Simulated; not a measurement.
Input:

LiTaO$_{3}$:
```
LiTaO3
1.0
    3.91965     0.00000     0.00000
    0.00000     3.91965     0.00000
    0.00000     0.00000     3.99915
Ta Li O
1 1 3
Direct
  0.50000   0.50000   0.40862
  0.00000   0.00000   0.15064
  0.50000   0.50000   0.86650
  0.50000   0.00000   0.34012
  0.00000   0.50000   0.34012
```

This is the PBEsol-relaxed structure. x, y and z are the axes in which the lattice vectors are written.

Q: All from the unnamed program at the PBEsol level (PAW), unless another level is named. Predict the Poisson's ratio.

A: 0.29.

Q: Next, the elastic constants (relaxed ions, GPa)?

A: C11 = 353, C12 = 45.2, C13 = 98.9, C33 = 240, C44 = 46.4, C66 = 98.1.

Space group P4mm. The start of the workflow was typed in or built on a structure type; neither database checked (COD, Materials Project) lists it. It is not the phase usual at ambient conditions (space group No. 161). The cell was relaxed with PBEsol under the symmetry of its start; of distortions, only those at the zone centre were tested. The run is not spin-polarised. Scalar-relativistic: spin–orbit coupling is off unless named, which matters more the heavier the elements.

Potentials: the earlier of the program's two PAW sets. The files were generated under PBE; for other functionals the program regenerates the frozen cores, and for LDA and PBEsol the local potential too.
